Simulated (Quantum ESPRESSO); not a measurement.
```yaml
crystal:
  lattice:
    - [2.03603, 1.17550, 6.65812]
    - [-2.03603, 1.17550, 6.65812]
    - [0.00000, -2.35100, 6.65812]
  atoms:
    - { symbol: Na, position: [0.25419, 0.25419, 0.25419] }
    - { symbol: Na, position: [0.74581, 0.74581, 0.74581] }
    - { symbol: Br, position: [0.50000, 0.50000, 0.50000] }
    - { symbol: Cl, position: [0.00000, 0.00000, 0.00000] }
```
The geometry is a computed Materials Project entry, not a measured one. It is Na2BrCl in R-3m; whether this form has been observed was not checked. Stability against distortions was not tested.

A lattice sum over point charges, one formal value an element (Na +1, Br -1, Cl -1), with no Sternheimer factor, costs far less than a self-consistent run. Taken along the main axis of each site's self-consistent tensor, it gives:

```
site         V along that axis, point charges (a.u.)
-----------  ---------------------------------------
Br (atom 3)                                    0.003
Cl (atom 4)                                   -0.003
```

Question: How do the values of a PBE PAW density (pw.x of a modified build of Quantum ESPRESSO, JTH datasets) with the all-electron reconstruction of Petrilli and co-workers compare?

Answer: 
```json
[
 {"site": "Br", "Vzz, PAW (a.u.)": "0.229", "PAW over point charges": "76"},
 {"site": "Cl", "Vzz, PAW (a.u.)": "-0.095", "PAW over point charges": "30"}
]
```
  Cores are frozen. Against all-electron runs on small test molecules, this scheme's |Vzz| missed by −5 % on Br, −3 to −9 % on Cl.
